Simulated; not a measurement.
**Calculated V-51 NMR of the central transition for SrTlVO4**

Cell: a computed structure from the Materials Project (it need not be an observed phase).

Space group P2_12_12_1 (No. 19); a = 5.9552, b = 7.6679, c = 10.1894 Å.

| site | Wyckoff | site symmetry | x | y | z |
| --- | --- | --- | --- | --- | --- |
| Sr | 4a | 1 | 0.9781 | 0.2508 | 0.7050 |
| V | 4a | 1 | 0.5149 | 0.4682 | 0.5818 |
| Tl | 4a | 1 | 0.4804 | 0.4145 | 0.9227 |
| O13 | 4a | 1 | 0.2400 | 0.4910 | 0.1635 |
| O14 | 4a | 1 | 0.4986 | 0.0502 | 0.0788 |
| O15 | 4a | 1 | 0.7469 | 0.5496 | 0.6672 |
| O21 | 4a | 1 | 0.4328 | 0.7468 | 0.9346 |

One atom of each set is listed.

All values are calculated (DFT, r2SCAN, plane waves and PAW, scalar-relativistic, 500 eV cutoff, Γ-centred 4×3×2 k-points, Fermi–Dirac smearing 0.02 eV), not measured.

V-51 has I = 7/2 and Q = -52.00 mb (Pyykkö 2018); at 23.5 T its Larmor frequency is ν₀ = 263.5 MHz. Only the quadrupole interaction is simulated: positions count from each site's isotropic chemical shift, and J coupling is left out, as are shift anisotropy and dipolar coupling, which fast spinning averages.

(1) Give C_Q, η, the quadrupolar product P_Q = |C_Q|(1 + η²/3)^½, the second-order isotropic shift and the breadth of the pattern (fast magic-angle spinning) for each V site.

Answers

(1) 

```csv
site,first shell,C_Q (MHz),η,P_Q (MHz),δ_QIS (ppm),breadth (kHz)
V,4 O at 1.73–1.76 Å,-3.01,0.72,3.26,-0.391,0.236
```

δ_QIS = −(ν_Q²/30ν₀²)[I(I+1) − 3/4](1 + η²/3) × 10⁶ ppm with ν_Q = 3|C_Q|/[2I(2I−1)]; it falls as 1/B₀² in ppm, and the breadth as 1/B₀ in kHz.

At this cell the r2SCAN pressure is -6 GPa, so with r2SCAN the cell would shrink if it were relaxed. The entry's cell may itself be off. The largest force is 1.1 eV/Å, so the atoms aren't at the calculated equilibrium and relaxing them would move these values.

Cost: the run behind this (28 atoms in its input) took 4.1 min of wall time on one thread of Arm Neoverse V2. The command was `dft run input.yaml --threads 1 --pin off --max-ram 3072MiB --backend cpu --events-out ev --progress --plain --runs-dir out`. The host was shared, so the time is rough. The program was a development build.
